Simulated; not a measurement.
PbI2:
```yaml
crystal:
  lattice:
    - [4.67411, 0.00000, 0.00000]
    - [-2.33705, 4.04789, 0.00000]
    - [0.00000, 0.00000, 15.71613]
  atoms:
    - { symbol: Pb, position: [0.33333, 0.66667, 0.00000] }
    - { symbol: Pb, position: [0.66667, 0.33333, 0.50000] }
    - { symbol: I, position: [0.33333, 0.66667, 0.38169] }
    - { symbol: I, position: [0.66667, 0.33333, 0.88169] }
    - { symbol: I, position: [0.00000, 0.00000, 0.61831] }
    - { symbol: I, position: [0.00000, 0.00000, 0.11831] }
```

Relaxed with PBE.

Question: Which orbitals make up the states near the band edges in PBE in a plane-wave PAW code?

Answer: Top 1 eV of the valence band: I 5p 94 %. Bottom 1 eV of the conduction band: Pb 6p 75 %, I 5p 16 %. Projections are on Löwdin-orthogonalised atomic valence shells; empty p or d shells of many metals are not among them.

Question: Tabulate the density of states.

Answer: States/eV per cell of 6 atoms, in 0.25 eV bins, energy from the valence-band maximum.

```csv
E (eV),total,I 5p,Pb 6p,Pb 6s
-7.85,0.00,0.00,0.00,0.00
-7.60,0.00,0.00,0.00,0.00
-7.35,0.00,0.00,0.00,0.00
-7.10,7.36,0.94,0.00,6.23
-6.85,5.52,0.67,0.00,4.46
-6.60,3.12,0.37,0.00,2.36
-6.35,0.00,0.00,0.00,0.00
-6.10,0.00,0.00,0.00,0.00
-5.85,0.00,0.00,0.00,0.00
-5.60,0.00,0.00,0.00,0.00
-5.35,0.00,0.00,0.00,0.00
-5.10,0.00,0.00,0.00,0.00
-4.85,0.00,0.00,0.00,0.00
-4.60,0.00,0.00,0.00,0.00
-4.35,0.00,0.00,0.00,0.00
-4.10,0.00,0.00,0.00,0.00
-3.85,0.00,0.00,0.00,0.00
-3.60,0.00,0.00,0.00,0.00
-3.35,0.00,0.00,0.00,0.00
-3.10,0.00,0.00,0.00,0.00
-2.85,0.00,0.00,0.00,0.00
-2.60,2.51,1.65,0.80,0.00
-2.35,6.82,4.69,2.01,0.00
-2.10,5.50,3.94,1.44,0.02
-1.85,7.00,5.18,1.68,0.03
-1.60,12.15,9.43,2.51,0.03
-1.35,7.02,5.69,1.21,0.03
-1.10,4.92,4.20,0.65,0.01
-0.85,13.88,13.26,0.45,0.06
-0.60,20.21,19.85,0.13,0.07
-0.35,4.54,3.97,0.03,0.50
-0.10,11.45,9.98,0.05,1.36
0.15,0.00,0.00,0.00,0.00
0.40,0.00,0.00,0.00,0.00
0.65,0.00,0.00,0.00,0.00
0.90,0.00,0.00,0.00,0.00
1.15,0.00,0.00,0.00,0.00
1.40,0.00,0.00,0.00,0.00
1.65,0.00,0.00,0.00,0.00
1.90,0.00,0.00,0.00,0.00
2.15,0.00,0.00,0.00,0.00
2.40,0.01,0.00,0.01,0.00
2.65,0.48,0.04,0.39,0.00
2.90,1.23,0.14,0.97,0.00
3.15,3.55,0.57,2.66,0.00
3.40,7.50,1.41,5.50,0.00
3.65,7.66,1.61,5.54,0.00
3.90,12.94,3.18,8.88,0.00
4.15,7.11,1.91,4.60,0.00
4.40,7.52,2.25,4.51,0.00
4.65,0.00,0.00,0.00,0.00
4.90,0.00,0.00,0.00,0.00
5.15,0.00,0.00,0.00,0.00
5.40,0.00,0.00,0.00,0.00
5.65,0.00,0.00,0.00,0.00
5.90,1.59,0.01,0.01,0.00
6.15,3.64,0.03,0.02,0.00
6.40,5.67,0.03,0.03,0.00
6.65,4.01,0.02,0.02,0.00
6.90,3.22,0.01,0.05,0.00
7.15,5.93,0.03,0.11,0.00
```

Space group P6_3mc. The workflow started from an entry of the Crystallography Open Database (COD), which files this formula under 4 space groups. It is not the phase usual at ambient conditions (space group No. 164). The cell was relaxed with PBE under the symmetry of its start; its stability against distortions is not shown here. The volume lies over 15 % above that of the usual cell of this phase: another minimum, or an error of the functional. A crystal of weakly bound layers computed without a dispersion correction: the cell and the soft elastic constants depend strongly on that. Scalar-relativistic: spin–orbit coupling is off unless named, which matters more the heavier the elements.

Potentials: the later of the program's two PAW sets.
